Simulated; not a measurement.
Input:

CdTe:
```xyz
4
Lattice="4.5835 0.0000 0.0000 -2.2917 3.9694 0.0000 0.0000 0.0000 7.5153" Properties=species:S:1:pos:R:3 pbc="T T T"
Cd     0.0000     2.6463     0.0021
Cd     2.2917     1.3231     3.7597
Te     0.0000     2.6463     2.8162
Te     2.2917     1.3231     6.5738
```

This is the PBEsol-relaxed structure. x, y and z are the axes in which the lattice vectors are written.

Q: All from plane-wave PAW PBEsol, unless another level is named. Predict the Hill bulk and shear moduli.

A: 41.1 and 13.7 GPa.

Q: Next, the elastic constants (relaxed ions, GPa)?

A: C11 = 60.4, C12 = 34.1, C13 = 27.7, C33 = 70.3, C44 = 11.5.

Q: And the piezoelectric stress constants (proper, relaxed ions, C/m²)?

A: e15 = e24 = -0.03, e31 = e32 = -0.07, e33 = 0.05.

Space group P6_3mc (wurtzite). The first step of the workflow began from a Materials Project structure, measured or hypothetical; the Crystallography Open Database copy checked does not list it. It is not the phase usual at ambient conditions (space group No. 216). The PBEsol relaxation kept the symmetry of its start; whether a distortion lowers the energy is not shown. Scalar-relativistic: spin–orbit coupling is off unless named, which matters more the heavier the elements.

Potentials: the earlier of the program's two PAW sets. The files were generated under PBE; for other functionals the program regenerates the frozen cores, and for LDA and PBEsol the local potential too.
